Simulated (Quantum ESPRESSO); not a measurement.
AlGaN₂: field gradients at the nuclei

```
CELL_PARAMETERS angstrom
      3.14088     0.00000     0.00000
      0.00000     3.14088     0.00000
      0.00000     0.00000     4.42384
ATOMIC_POSITIONS crystal
  Al 0.50000 0.50000 0.50000
  Ga 0.00000 0.00000 0.00000
  N  0.50000 0.00000 0.73826
  N  0.00000 0.50000 0.26174
```
The geometry is a computed Materials Project entry, not a measured one. It is AlGaN2 in P-4m2; whether this form has been observed was not checked. Stability against distortions was not tested.

Principal values are ordered |Vxx| ≤ |Vyy| ≤ |Vzz|, η = (Vxx − Vyy)/Vzz, and C_Q = eQVzz/h is given by its size. Cores are frozen. Against all-electron runs on small test molecules, this scheme's |Vzz| missed by −7 % on Al, −8 % on Ga, under 1 % on N.

Quadrupole moments taken as inputs (sizes, barn, from the tables of PySCF and pymatgen): ²⁷Al 0.1466, ⁶⁹Ga 0.171, ¹⁴N 0.0204.

Q: What do the calculations give at each independent site (field gradients by the PAW reconstruction of the field gradient on a scalar-relativistic PBE ground state (a modified build of Quantum ESPRESSO, JTH datasets), 25 Ha, k-mesh 7×7×5 through Γ)?

A: 
```csv
site,site symmetry,Vzz (a.u.),η_Q,∣C_Q∣ (MHz)
Al (atom 1),-4m2,0.046,0.00,1.57 (²⁷Al)
Ga (atom 2),-4m2,-0.098,0.00,3.94 (⁶⁹Ga)
"N (atoms 3, 4)",2mm,-0.198,0.79,0.95 (¹⁴N)
```
